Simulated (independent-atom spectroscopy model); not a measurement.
Ca₄Bi₂O: calculated X-ray and electron spectroscopy data

Density 5.283 g/cm³ (from a DFT-relaxed cell); formula mass 594 g/mol; mass fractions Ca 27.0 %, Bi 70.3 %, O 2.7 %.

**Electron-excited X-ray lines.** Calculated thin-foil intensities (RBEB ionisation, xraylib yields and rates) for an ideal detector. Only a fixed set of main lines is modelled (Kα, Kβ; from Sc Lℓ, Lη, Lα, Lβ1-4,6,15, Lγ1-3; from Gd Mα and Mβ, which are rough), and Siegbahn partners within 80 eV are merged at their weighted mean. Lines under 0.5 % are left out.

Conditions: 200 keV beam, spectrum up to 20 keV.

```
energy (keV)  assignment  relative intensity
       0.525     O Kα1,2                12.7
       2.422    Bi Mα1,2                81.9
       2.525       Bi Mβ                41.7
       3.690    Ca Kα1,2               100.0
       4.013    Ca Kβ1,3                12.6
       9.419       Bi Lℓ                 2.6
      10.731      Bi Lα2                 5.0
      10.839      Bi Lα1                44.0
      12.480      Bi Lβ6                0.65
      12.691      Bi Lβ4                 2.2
      12.976   Bi Lβ2,15                 9.5
      13.024      Bi Lβ1                16.8
      13.211      Bi Lβ3                 2.3
      15.248      Bi Lγ1                 3.5
      15.582      Bi Lγ2                0.57
      15.709      Bi Lγ3                0.66
```

**Photoelectron survey.** Peak areas are calculated for a homogeneous solid (computed cross sections, dipole angular factors, TPP-2M paths, tabulated binding energies of the elements, no chemical shifts). The TPP-2M gap parameter is set to 0, which shortens the paths if the solid is an insulator. Listed are full shells bound by more than 14 eV, with kinetic energy above 150 eV and area above 1 % of the strongest (a doublet is listed only if both partners pass the cuts on binding and kinetic energy, and then whole if its stronger partner passes 1 %); Auger lines and the 2s levels of N, O and F are left out, and shallow levels are bands in real solids.

Conditions: photon energy 1486.7 eV, 60° between source and analyser.

Peaks as binding energy (eV) (assignment, relative intensity): 23.8 (Bi 5d5/2, 14.0), 25.4 (Ca 3p, 8.0), 26.9 (Bi 5d3/2, 9.8), 44.3 (Ca 3s, 5.7), 92.6 (Bi 5p3/2, 11.0), 119.0 (Bi 5p1/2, 4.2), 157.0 (Bi 4f7/2, 100.0), 159.3 (Bi 5s, 4.3), 162.3 (Bi 4f5/2, 78.3), 346.2 (Ca 2p3/2, 43.4), 349.7 (Ca 2p1/2, 22.2), 438.4 (Ca 2s, 33.6), 440.1 (Bi 4d5/2, 82.2), 464.0 (Bi 4d3/2, 54.3), 532.0 (O 1s, 8.7), 678.8 (Bi 4p3/2, 33.2), 805.2 (Bi 4p1/2, 9.4), 939.0 (Bi 4s, 7.9).

**Photon attenuation.** Calculated by the mixture rule from the Elam, Ravel and Sieber tables (narrow beam).

```tsv
hν (keV)	μ/ρ (cm²/g)	half-value layer (mm)	photo (%)	coherent (%)	incoherent (%)
2.88	1660	0.000791	99.5	0.5	0.0
10	121.0	0.0108	96.8	3.1	0.1
12	75.62	0.0174	95.7	4.2	0.1
40	11.02	0.119	92.7	6.3	1.0
50	6.174	0.213	90.2	8.0	1.8
80	1.877	0.699	81.6	12.4	6.0
122.1	2.502	0.524	91.1	4.6	4.4
200	0.7672	1.71	81.0	6.1	12.9
252	0.4622	2.84	73.2	6.7	20.1
511	0.1387	9.46	41.7	5.9	52.3
```

**X-ray fluorescence.** Calculated with the Sherman equation for a thick sample under monochromatic light: primary fluorescence only, ideal detector. Only a fixed set of main lines is modelled (Kα, Kβ; from Sc Lℓ, Lη, Lα, Lβ1-4,6,15, Lγ1-3; from Gd Mα and Mβ, which are rough), and Siegbahn partners within 80 eV are merged at their weighted mean. Lines under 1 keV or 0.3 % are left out.

Conditions: 12 keV photons, incidence 60°, take-off 40° from the surface.

```csv
energy (keV),assignment,relative intensity,depth (μm)
2.422,"Bi Mα1,2",50.6,1.5
2.525,Bi Mβ,31.0,1.6
3.690,"Ca Kα1,2",100.0,1.1
4.013,"Ca Kβ1,3",13.9,1.2
```

The depth is the 1/e sampling depth of each line in this geometry.
